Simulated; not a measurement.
GaSe:
```cif
data_Ga4Se4
_chemical_formula_sum 'Ga4 Se4'
_space_group_name_H-M_alt 'P63/mmc'
_space_group_IT_number 194
_space_group_name_Hall '-P 6c 2c'
_cell_length_a 3.71099
_cell_length_b 3.71099
_cell_length_c 15.73941
_cell_angle_alpha 90.000
_cell_angle_beta 90.000
_cell_angle_gamma 120.000
loop_
_atom_site_label
_atom_site_type_symbol
_atom_site_symmetry_multiplicity
_atom_site_Wyckoff_symbol
_atom_site_fract_x
_atom_site_fract_y
_atom_site_fract_z
_atom_site_occupancy
Ga1 Ga 4 f 0.33333 0.66667 0.17363 1
Se1 Se 4 f 0.66667 0.33333 0.09974 1
```

Relaxed at zero pressure with plane-wave PAW LDA.

**Question.** The volume is raised by 3 % and shape and atoms relax at that volume. What pressure results, and how do the axes share the change?

**Answer.** -0.6 GPa; a 0.4 %, b 0.4 %, c 2.2 %; the energy rises by 2 meV/atom.

**Question.** The gap sampled on the k-mesh is 0.85 eV before. And after?

**Answer.** 0.91 eV.

**Question.** Give the new structure.

**Answer.** 
Space group P6₃/mmc (No. 194); a = 3.7254 Å, b = 3.7254 Å, c = 16.0863 Å, α = 90.00°, β = 90.00°, γ = 120.00°

| atom | site | symmetry | x | y | z |
|---|---|---|---|---|---|
| Ga | 4f | 3m. | 0.3333 | 0.6667 | 0.1751 |
| Se | 4f | 3m. | 0.6667 | 0.3333 | 0.1030 |

The phase is kept; no other phase was compared at this pressure.

Space group P6_3/mmc. The LDA relaxation kept the symmetry of its start. A crystal of weakly bound layers computed without a dispersion correction: the cell and the soft elastic constants depend strongly on that. Spin–orbit coupling is left out wherever it is not named.

Potentials: the later of the program's two PAW sets.
